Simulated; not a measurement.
BeCo, in the lowest among the structures calculated here: Pm-3m (No. 221), cP2, CsCl type; a = 2.5659 Å, b = 2.5659 Å, c = 2.5659 Å, α = 90.00°, β = 90.00°, γ = 90.00°; Be 1a (0.000, 0.000, 0.000); Co 1b (0.500, 0.500, 0.500). Method: PBEsol (plane waves to 420 eV, PAW, scalar-relativistic). Element references, the lowest calculated here: Co (P6₃/mmc, ferromagnetic), Be (P6₃/mmc).

Total energies (eV/atom, σ → 0; comparable only within this code, potentials and settings):

```json
[
 {"phase": "BeCo (Pm-3m)", "E (eV/atom)": "-2591.993"},
 {"phase": "Co (P6₃/mmc)", "E (eV/atom)": "-5092.993"},
 {"phase": "Be (P6₃/mmc)", "E (eV/atom)": "-90.351"}
]
```

Question: What is the formation energy of this Pm-3m form of BeCo from the elements?

Answer: E_f = -2591.993 − [1 × (-90.351) + 1 × (-5092.993)] / 2 = -0.32 eV/atom (-0.6 eV per formula unit).

Static energies, no anion corrections, no zero-point energy. Values are rounded to 0.01 eV/atom. Spin state reached: ferromagnetic (net 0.18 μB/atom); a start with antiparallel Co moments in a doubled cell ended in this same state.
